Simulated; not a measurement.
With PBEsol (plane waves, PAW), Be in the bcc (W type) structure (Im-3m) relaxes to a = 2.493 Å.

Electronic character: metallic (no gap).

The bulk modulus is 125 GPa. The relaxed-ion elastic constants in GPa are C11 = 181, C12 = 97.0, C44 = 211. The elastic constants imply a Debye temperature near 1260 K.

The workflow started from a Materials Project entry (that database holds measured and hypothetical structures alike); the Crystallography Open Database copy checked does not list it. It is not the phase usual at ambient conditions (space group No. 194). The cell was relaxed with PBEsol under the symmetry of its start; its stability against distortions is not shown here. As this level gives no gap, shear constants depend on the k-mesh and smearing (Fermi–Dirac, 0.1 eV here).

Potentials: the later of the program's two PAW sets.
